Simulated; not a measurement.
Given:

LaCl$_{3}$:
```cif
data_Cl6La2
_chemical_formula_sum 'La2 Cl6'
_space_group_name_H-M_alt 'P 1'
_space_group_IT_number 1
_cell_length_a 7.60690
_cell_length_b 7.60690
_cell_length_c 4.37775
_cell_angle_alpha 90.000
_cell_angle_beta 90.000
_cell_angle_gamma 120.000
loop_
_space_group_symop_operation_xyz
  'x, y, z'
loop_
_atom_site_label
_atom_site_type_symbol
_atom_site_fract_x
_atom_site_fract_y
_atom_site_fract_z
_atom_site_occupancy
La1 La 0.66667 0.33333 0.75000 1
La2 La 0.33333 0.66667 0.25000 1
Cl1 Cl 0.60810 0.69467 0.75000 1
Cl2 Cl 0.39190 0.30533 0.25000 1
Cl3 Cl 0.91343 0.60810 0.25000 1
Cl4 Cl 0.08657 0.39190 0.75000 1
Cl5 Cl 0.30533 0.91343 0.75000 1
Cl6 Cl 0.69467 0.08657 0.25000 1
```

This is the PBE-relaxed structure.

All from plane-wave PAW PBE, unless another level is named. Give the formation energy from the elements (no fitted shifts).

-2421 meV/atom.

Predict the band gap.

3.68 eV (indirect).

Predict the smallest direct gap on the standard path.

3.78 eV.

Give the conduction-band minimum.

at A.

Next, the valence-band maximum?

at M.

Space group P6_3/m. The first step of the workflow began from a Materials Project structure, measured or hypothetical; the Crystallography Open Database copy checked does not list it. Whether it is the stable phase at ambient conditions was not checked. Symmetry was held in the PBE relaxation; whether a distortion lowers the energy is not shown. The references are the lowest solids computed at this level, not always the standard phases (solids in place of the gases). Scalar-relativistic: spin–orbit coupling is off unless named, which matters more the heavier the elements.

Potentials: the later of the program's two PAW sets.
